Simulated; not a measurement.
One stationary structure of TiB$_{2}$. Space group P6/mmm (No. 191), AFLOW prototype AB2_hP3_191_a_d (C32, as in AlB2). Computed with r2SCAN (plane waves to 500 eV, PAW, scalar-relativistic).

Space group P6/mmm (No. 191); a = b = 3.025 Å, c = 3.224 Å, α = β = 90.00°, γ = 120.00°

```
atom  site  symmetry       x       y       z
----  ----  --------  ------  ------  ------
Ti      1a     6/mmm  0.0000  0.0000  0.0000
B       2d      -6m2  0.3333  0.6667  0.5000
```

For TiB2, the volume per atom is 8.52 Å³ and the band gap is zero (metallic). The density of states at the Fermi level is about 0.11 states/eV/atom (0.05 eV Fermi–Dirac broadening, 18×18×14 k-mesh) and the shortest distances comes out as B–B 1.75 Å; B–Ti 2.38 Å; Ti–Ti 3.02 Å. The k-mesh is 18×18×14.

No spin polarisation in the result.

The run could not lose the symmetry of its start.

All atoms sit on sites fixed by symmetry, so only the cell could relax.
